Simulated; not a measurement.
Values for one crystal, relaxed and computed with plane-wave PAW r²SCAN; other levels are named.

```yaml
volume_per_atom: 14.01 Å³
electronic_character: metallic (no gap)
Pressure derivative B′: 4.9
Young's modulus: 119 GPa
Bulk modulus (Birch–Murnaghan fit): 173 GPa
hill_bulk_and_shear_moduli: 173 and 43.0 GPa
Elastic constants (relaxed ions, GPa): C11 = 302, C12 = 109, C44 = 23.3
```

Q: Pick the material that matches.
(A) AlBPd3, cubic perovskite
(B) BAs, P-6m2 (B on 1a, As on 1f)
(C) GePd, CsCl type
(D) ReB2, P6/mmm (Re on 1a, B on 2d)

A: A, AlBPd3, cubic perovskite

Space group Pm-3m (cubic perovskite). The start of the workflow was typed in or built on a structure type; neither database checked (COD, Materials Project) lists it. Its standing as an ambient phase is unchecked. The r²SCAN relaxation kept the symmetry of its start; whether a distortion lowers the energy is not shown. The run is not spin-polarised. As this level gives no gap, shear constants depend on the k-mesh and smearing (Fermi–Dirac, 0.1 eV here). Scalar-relativistic: spin–orbit coupling is off unless named, which matters more the heavier the elements.

Potentials: the earlier of the program's two PAW sets. The files were generated under PBE; for other functionals the program regenerates the frozen cores, and for LDA and PBEsol the local potential too.
